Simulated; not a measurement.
Li4ZnP2S8 — ⁶⁷Zn NMR of the central transition

Cell: a computed structure from the Materials Project (it need not be an observed phase), taken as it stands.

```yaml
crystal:
  lattice:
    - [5.74673, 0.00000, 0.00000]
    - [-0.00368, 9.54729, 0.00000]
    - [-0.02215, -0.01632, 11.52901]
  atoms:
    - { symbol: Li, position: [0.99780, 0.24794, 0.24380] }
    - { symbol: Li, position: [0.49859, 0.75017, 0.50542] }
    - { symbol: Li, position: [0.50018, 0.01252, 0.75256] }
    - { symbol: Li, position: [0.50210, 0.98997, 0.24837] }
    - { symbol: Li, position: [0.99629, 0.49407, 0.50169] }
    - { symbol: Li, position: [0.00263, 0.50765, 0.99644] }
    - { symbol: Li, position: [0.50483, 0.49241, 0.75303] }
    - { symbol: Li, position: [0.49429, 0.50637, 0.24842] }
    - { symbol: Zn, position: [0.99662, 0.99267, 0.99844] }
    - { symbol: Zn, position: [0.00355, 0.00628, 0.50094] }
    - { symbol: P, position: [0.49594, 0.24815, 0.00446] }
    - { symbol: P, position: [0.50420, 0.25158, 0.49438] }
    - { symbol: P, position: [0.00110, 0.75148, 0.74781] }
    - { symbol: P, position: [0.99935, 0.74874, 0.25350] }
    - { symbol: S, position: [0.71710, 0.13267, 0.60053] }
    - { symbol: S, position: [0.71575, 0.12202, 0.10885] }
    - { symbol: S, position: [0.21585, 0.63563, 0.36066] }
    - { symbol: S, position: [0.21822, 0.64039, 0.84835] }
    - { symbol: S, position: [0.28589, 0.36476, 0.11202] }
    - { symbol: S, position: [0.30036, 0.36496, 0.60045] }
    - { symbol: S, position: [0.78808, 0.87108, 0.85338] }
    - { symbol: S, position: [0.78871, 0.87205, 0.36392] }
    - { symbol: S, position: [0.27875, 0.12865, 0.90092] }
    - { symbol: S, position: [0.28503, 0.12651, 0.38870] }
    - { symbol: S, position: [0.78334, 0.63559, 0.64295] }
    - { symbol: S, position: [0.78845, 0.63510, 0.15083] }
    - { symbol: S, position: [0.70606, 0.35862, 0.89970] }
    - { symbol: S, position: [0.71205, 0.36508, 0.38422] }
    - { symbol: S, position: [0.21449, 0.87715, 0.63940] }
    - { symbol: S, position: [0.20441, 0.86974, 0.14585] }
```

Atom numbers follow the list; atoms alike are taken as one site, whose name carries the number of the first.

Level of theory: DFT, PBE, plane waves and PAW, scalar-relativistic, 420 eV cutoff, Γ-centred 5×3×3 k-points, Fermi–Dirac smearing 0.02 eV.

⁶⁷Zn has I = 5/2 and Q = 122.0 mb (Pyykkö 2018); at 14.1 T its Larmor frequency is ν₀ = 37.6 MHz. Only the quadrupole interaction is simulated: positions count from each site's isotropic chemical shift, and J coupling is left out, as are shift anisotropy and dipolar coupling, which fast spinning averages.

The Zn sites: Zn9 (atom 9; 4 S at 2.36–2.40 Å); Zn10 (atom 10; 4 S at 2.34–2.38 Å).

Fitted components of the simulated spectrum:

```json
{"component": "A", "|C_Q| (MHz)": "4.58", "η": "0.64"}
{"component": "B", "|C_Q| (MHz)": "5.20", "η": "0.49"}
```

Q: Which site most likely gives which component?

A: By the calculation, A is Zn10, B is Zn9. Like point charges on the first shell alone (each adding as 1/d³) would give the same order.

Timing: the run behind this (30 atoms in its input) needed 4.7 min on one thread of Arm Neoverse V2. The command was `dft run input.yaml --threads 1 --pin off --max-ram 2560MiB --backend cpu --events-out ev --progress --plain --runs-dir out`. The host was shared with other jobs. The program was a development build.
